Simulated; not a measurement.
## CsCl-type FrBr

Method: PBE, scalar-relativistic; no spin polarisation; PAW, 600 eV, Γ-centred 8×8×8 mesh, 0.05 eV Gaussian smearing; PAW files: the program's generated set soft_2.

```yaml
crystal:
  lattice:
    - [4.47033, 0.00000, 0.00000]
    - [0.00000, 4.47033, 0.00000]
    - [0.00000, 0.00000, 4.47033]
  atoms:
    - { symbol: Fr, position: [0.00000, 0.00000, 0.00000] }
    - { symbol: Br, position: [0.50000, 0.50000, 0.50000] }
```

The structure was built from a prototype; whether the compound forms in it isn't claimed.

Elastic constants come from the stress of slightly strained cells with relaxed atoms, in GPa, Voigt order xx, yy, zz, yz, xz, xy in the Cartesian frame of the vectors above.

```
25.3  5.2  5.2  0.0  0.0  0.0
 5.2 25.3  5.2  0.0  0.0  0.0
 5.2  5.2 25.3  0.0  0.0  0.0
 0.0  0.0  0.0  4.7  0.0  0.0
 0.0  0.0  0.0  0.0  4.7  0.0
 0.0  0.0  0.0  0.0  0.0  4.7
```

Task: Is the crystal mechanically stable, and what are its polycrystalline moduli?

Result: Stable against homogeneous strain: the smallest eigenvalue of the tensor is 4.7 GPa. Hill averages: K = 11.9 GPa, G = 6.4 GPa, E = 16.3 GPa, ν = 0.27.

For a cubic crystal three numbers say it all: C11 = 25.3, C12 = 5.2, C44 = 4.7 GPa. K = (C11 + 2C12)/3 = 11.9 GPa. The two shear moduli are C44 and C′ = (C11 − C12)/2 = 10.1 GPa, so Zener's ratio C44/C′ is 0.47: the crystal is stiffest along ⟨100⟩ and softest along ⟨111⟩. The Cauchy pressure C12 − C44 is 0.5 GPa; pair forces would make it zero if every atom sat on a centre of inversion, as here.

The equation of state, an independent route, gives B0 = 11.9 GPa, against 11.9 GPa here.

It took of the order of 80 core-seconds on a shared host.

 Scalar-relativistic only: spin–orbit splittings of the heavy atoms' levels are missing.
